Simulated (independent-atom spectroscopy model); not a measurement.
# Ion backscattering of Er₅In₄Ni₂

Material: Er₅In₄Ni₂, density 9.316 g/cm³ (from a DFT-relaxed cell). Calculated for a thin film: kinematic factor at the mean atomic weight, Rutherford cross section in the laboratory frame with L'Ecuyer screening, area = atoms × cross section. Energy loss, isotope splitting and nuclear resonances are left out, resolution is ideal, and atoms about as light as the ion give no peak.

Conditions: 2 MeV ⁴He ions, scattering angle 170°.

```csv
energy (keV),assignment,relative intensity,kinematic factor,cross section (b/sr)
1525,Ni,6.8,0.7625,1.02
1741,In,41.7,0.8707,3.12
1819,Er,100.0,0.9094,5.99
```

**Question.** How do the shares of the listed intensity compare with the atomic fractions?

**Answer.** Er: 67.3 % of the intensity, 45.5 % of the atoms; In: 28.1 % of the intensity, 36.4 % of the atoms; Ni: 4.6 % of the intensity, 18.2 % of the atoms. The Rutherford cross section grows roughly as Z².
